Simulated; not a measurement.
Input:

Input:
```yaml
crystal:
  lattice:
    - [4.1042003219, 0.0, 0.0]
    - [0.0, 4.1042003219, 0.0]
    - [0.0, 0.0, 4.1042003219]
  atoms:
    - { symbol: Zr, position: [0.0, 0.0, 0.0] }
    - { symbol: Al, position: [0.0, 0.5, 0.5] }
    - { symbol: Al, position: [0.5, 0.0, 0.5] }
    - { symbol: Al, position: [0.5, 0.5, 0.0] }
kpoints:
  mp_grid: { grid: [7, 7, 7] }
  band_path:
    path:
      - [[0.0, 0.0, 0.0], [0.0, 0.5, 0.0], [0.5, 0.5, 0.0], [0.0, 0.0, 0.0], [0.5, 0.5, 0.5], [0.0, 0.5, 0.0]]  # Γ-X-M-Γ-R-X
      - [[0.5, 0.5, 0.5], [0.5, 0.5, 0.0]]  # R-M
    npoints: 12
basis: { xc_grid: 2 }
hamiltonian:
  xc: pbe
  pseudopotentials: { kind: paw }
magnetization: { noncollinear: true, spin_orbit: true }
scf:
  n_extra_bands: 13
  convergence: { dr2_threshold: 0.0000000001 }
  occupations: { method: gaussian, width: 0.05 }
output: { eigenvalues: true }
```

Output (shortened):

```
Pseudopotential: Zr, paw_fr, valence charge 12
Pseudopotential: Al, paw_fr, valence charge 3
Functional definition: PBE
non-collinear run that drives no moment, with spin-orbit …
Crystal: 4 atoms, lattice volume = 69.133 Å³
Basis set: ecut = 420 eV, 1357 PW (Γ), exchange–correlation on 60×60×60 points (8 copies of the dense FFT grid, shifted against one another)
Bands: 34, of which v1, the nominal top of the filled ones, is band 21 counted from 1 (20 counted from 0)
Symmetry: 48 space group operations + 48 with time reversal
k-points: 20 of 343
Projection manifold: j_resolved (fully-relativistic pseudo-atomic orbitals)
SCF iter   1: F=—  HF=-5799.364015 eV  |F-HF|=—  |Δ(HF+E_count)|=         —  Δρ=2.86e-2  dr2=1.02e0  dr2_m=0.00e0 (ungated)  ethr=3.10e-3  |M|=0.00e0 ∫|m|=0.00e0 μB  |m|>n=0.0e0 m-floor=0.0e0 τ_xc=0.0e0  β_m=0.30  ⟨swp⟩=6.0  Hψ=1766  notcnv=0  defer=4
preconditioner: auto → Kerker (q_TF=auto, 2.237 Å⁻¹)
spin=Noncollinear: Kerker preconditioning applied to the charge; magnetization (m_x, m_y, m_z) channels mix plain (no charge-response kernel on spin).
SCF iter   2: F=—  HF=-5799.248423 eV  |F-HF|=—  |Δ(HF+E_count)|=   1.16e-1  Δρ=2.22e-2  dr2=5.60e-1  dr2_m=0.00e0 (ungated)  ethr=3.10e-3  |M|=0.00e0 ∫|m|=0.00e0 μB  |m|>n=0.0e0 m-floor=0.0e0 τ_xc=0.0e0  β_m=0.65  ⟨swp⟩=1.0  Hψ=420  notcnv=0  defer=10
preconditioner: auto → Resta (q_TF=auto, 2.237 Å⁻¹)
spin=Noncollinear: Resta preconditioning applied to the charge; magnetization (m_x, m_y, m_z) channels mix plain (no charge-response kernel on spin).
SCF iter   3: F=—  HF=-5799.054211 eV  |F-HF|=—  |Δ(HF+E_count)|=   1.94e-1  Δρ=3.97e-3  dr2=1.88e-2  dr2_m=0.00e0 (ungated)  ethr=2.67e-3  |M|=0.00e0 ∫|m|=0.00e0 μB  |m|>n=0.0e0 m-floor=0.0e0 τ_xc=0.0e0  β_m=0.66  ⟨swp⟩=2.6  Hψ=475  notcnv=0  defer=10
SCF iter   4: F=—  HF=-5799.048233 eV  |F-HF|=—  |Δ(HF+E_count)|=   5.98e-3  Δρ=9.46e-4  dr2=3.83e-4  dr2_m=0.00e0 (ungated)  ethr=8.96e-5  |M|=0.00e0 ∫|m|=0.00e0 μB  |m|>n=0.0e0 m-floor=0.0e0 τ_xc=0.0e0  β_m=0.83  ⟨swp⟩=2.0  Hψ=445  notcnv=0  defer=102
SCF iter   5: F=—  HF=-5799.048119 eV  |F-HF|=—  |Δ(HF+E_count)|=   1.15e-4  Δρ=1.81e-4  dr2=5.48e-5  dr2_m=0.00e0 (ungated)  ethr=1.82e-6  |M|=0.00e0 ∫|m|=0.00e0 μB  |m|>n=0.0e0 m-floor=0.0e0 τ_xc=0.0e0  β_m=0.91  ⟨swp⟩=2.2  Hψ=432  notcnv=0  defer=102
SCF iter   6: F=—  HF=-5799.048107 eV  |F-HF|=—  |Δ(HF+E_count)|=   1.19e-5  Δρ=1.67e-5  dr2=2.12e-7  dr2_m=0.00e0 (ungated)  ethr=2.61e-7  |M|=0.00e0 ∫|m|=0.00e0 μB  |m|>n=0.0e0 m-floor=0.0e0 τ_xc=0.0e0  β_m=0.96  ⟨swp⟩=2.1  Hψ=382  notcnv=0  defer=102
SCF iter   7: F=—  HF=-5799.048107 eV  |F-HF|=—  |Δ(HF+E_count)|=   1.97e-7  Δρ=1.76e-6  dr2=1.31e-9  dr2_m=0.00e0 (ungated)  ethr=1.01e-9  |M|=0.00e0 ∫|m|=0.00e0 μB  |m|>n=0.0e0 m-floor=0.0e0 τ_xc=0.0e0  β_m=0.98  ⟨swp⟩=2.2  Hψ=517  notcnv=0  defer=102
SCF iter   8: F=-5799.048107 eV  HF=-5799.048107 eV  |F-HF|=1.09e-11  |Δ(HF+E_count)|=  2.62e-10  Δρ=2.23e-7  dr2=3.87e-11  dr2_m=0.00e0 (ungated)  ethr=1.00e-12  |M|=0.00e0 ∫|m|=0.00e0 μB  |m|>n=0.0e0 m-floor=0.0e0 τ_xc=0.0e0  ⟨swp⟩=8.8  Hψ=1239  notcnv=0
SCF 1 converged in 8 iterations: F = -5799.048107 eV  dr2 = 3.87e-11
NSCF: frozen V_eff on 74 k-points
SCF converged after 8 iterations
Magnetization: |M| = 0.0000 μB,  M = (+0.0000, +0.0000, +0.0000) μB
Absolute magnetization: 0.0000 μB (∫|m|)
  site 0: m = (+0.0000, +0.0000, +0.0000) μB, |m| = 0.0000 μB  (R = 1.20 Å)
  site 1: m = (+0.0000, +0.0000, +0.0000) μB, |m| = 0.0000 μB  (R = 1.20 Å)
  site 2: m = (+0.0000, +0.0000, +0.0000) μB, |m| = 0.0000 μB  (R = 1.20 Å)
  site 3: m = (+0.0000, +0.0000, +0.0000) μB, |m| = 0.0000 μB  (R = 1.20 Å)
Free energy (F): -5799.048107 eV
Harris-Foulkes:  -5799.048107 eV  (|F-HF|=1.09e-11)
Internal energy: -5799.044014 eV  (E = F + TS)
E sigma→0 (E₀):  -5799.046060 eV
Entropy (-TS):   -0.004093 eV (-1.023 meV/atom)
Fermi energy:    10.799395 eV
--- Per-component energies (eV) ---
  E_band       = -87.270629
  E_kinetic    = 404.337815
  E_local      = -864.916590  (includes V_loc(G=0)·N_el)
  E_nonlocal   = 111.552130
  E_hartree    = 316.770350
  E_xc         = -282.189749
  E_vxc        = -279.672105  (∫ρ·V_xc dr)
  E_paw        = -4357.560253  (= ΣΔE_a)
  E_vpaw       = -92.112460  (= ΣTr[D̂ρ^β])
  E_aug_tail   = 0.000018  (compensation charges beyond the density's cutoff)
  E_ewald      = -1127.037734
  E_smearing   = -0.004093  (= −TS)
  E_closure    =  0.000000  (closes the sum)
  Σ components = -5799.048107   (vs F -5799.048107, Δ=0.00e0)
  [band-id]    e_kinetic+e_local+e_nonlocal+2·e_hartree+e_vxc+e_vpaw+e_augmentation_tail = -87.270493   (vs E_band -87.270629, Δ=1.36e-4)
--- Band table (eV; the first three rows and the last of 20) ---
  k-point 0: bands = ["-38.1284", "-38.1284", "-17.4386", "-17.4386", "-15.6993", "-15.6993", "-15.6993", "-15.6993", "0.4286", "0.4286", "7.0939", "7.0939", "7.0939", "7.0939", "8.6983", "8.6983", "8.7771", "8.7771", "8.7771", "8.7771", "11.0012", "11.0012", …
  k-point 1: bands = ["-38.1279", "-38.1279", "-17.4414", "-17.4414", "-15.7078", "-15.7078", "-15.6982", "-15.6982", "0.6276", "0.6276", "6.3182", "6.3182", "7.2300", "7.2300", "8.6033", "8.6033", "8.6441", "8.6441", "9.0603", "9.0603", "11.0529", "11.0529", …
  k-point 2: bands = ["-38.1270", "-38.1270", "-17.4479", "-17.4479", "-15.7265", "-15.7265", "-15.6959", "-15.6959", "1.2078", "1.2078", "4.8663", "4.8663", "7.6001", "7.6001", "8.3494", "8.3494", "8.3674", "8.3674", "9.9235", "9.9235", "11.2366", "11.2366", …
  k-point 19: bands = ["-38.1223", "-38.1223", "-17.4754", "-17.4754", "-15.7476", "-15.7476", "-15.7471", "-15.7471", "4.5036", "4.5036", "5.2840", "5.2840", "5.2853", "5.2853", "6.6437", "6.6437", "7.6473", "7.6473", "7.7848", "7.7848", "7.8577", "7.8577", …
```

Cost: about 18 core-seconds (a rough figure) on shared cores.

Space group Pm-3m (Cu3Au type). The workflow started from a Materials Project entry (that database holds measured and hypothetical structures alike); the Crystallography Open Database copy checked does not list it. COD files the formula under space group No. 139, so this cell is another polymorph or a model. With Zr and Al taken as one species the cell has the higher symmetry Fm-3m, so it may be an ordered model of a mixed-site phase. Whether it is the stable phase at ambient conditions was not checked. Symmetry was held in the PBE relaxation; phonons on a q-mesh show no instability. No spin polarisation was allowed.

Potentials: the later of the program's two PAW sets.

The program is a plane-wave DFT code.
